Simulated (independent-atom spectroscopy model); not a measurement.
Calculated: specular X-ray reflectivity by Parratt recursion with Névot-Croce roughness and Henke factors; no beam divergence or background; θ is the grazing angle of incidence, not 2θ. Photon energy 8047.8 eV (λ = 1.5406 Å).

Problem. A film of Bi₂Se₃ lies on SiO₂ (density 2.2 g/cm³, roughness 0.46 nm). What thickness, density and surface roughness give this curve?

(θ (°), log₁₀ R): (0.100, -0.02), (0.150, -0.04), (0.200, -0.06), (0.250, -0.12), (0.300, -0.24), (0.350, -0.47), (0.400, -0.93), (0.450, -1.78), (0.500, -2.43), (0.550, -1.98), (0.600, -1.93), (0.650, -2.12), (0.700, -2.54), (0.750, -3.38), (0.800, -3.93), (0.850, -3.17), (0.900, -2.99), (0.950, -3.05), (1.000, -3.32), (1.050, -3.85), (1.100, -5.25), (1.150, -4.48), (1.200, -3.98), (1.250, -3.88), (1.300, -3.97), (1.350, -4.25), (1.400, -4.74), (1.450, -5.24), (1.500, -4.96), (1.550, -4.71), (1.600, -4.67), (1.650, -4.77), (1.700, -5.00), (1.750, -5.30), (1.800, -5.48), (1.850, -5.43), (1.900, -5.36), (1.950, -5.37), (2.000, -5.47), (2.050, -5.63), (2.100, -5.80), (2.150, -5.90), (2.200, -5.94), (2.250, -5.96), (2.300, -6.01), (2.350, -6.10), (2.400, -6.21), (2.450, -6.32), (2.500, -6.41), (2.550, -6.47), (2.600, -6.54), (2.650, -6.61), (2.700, -6.69), (2.750, -6.79), (2.800, -6.88), (2.850, -6.96), (2.900, -7.04), (2.950, -7.12), (3.000, -7.20), (3.050, -7.29)

Solution. The curve was made with thickness 12.5 nm, density 6.51 g/cm³ and roughness 0.92 nm. In a fit the fringe spacing fixes the thickness, the fringe contrast, and the critical angle where the film's is the higher one, the density, and the decay at high angle the roughness. Three successive clear minima on this grid, from 1.1° to 1.8°, give λ/(2Δsin θ) ≈ 13 nm without a refraction correction.
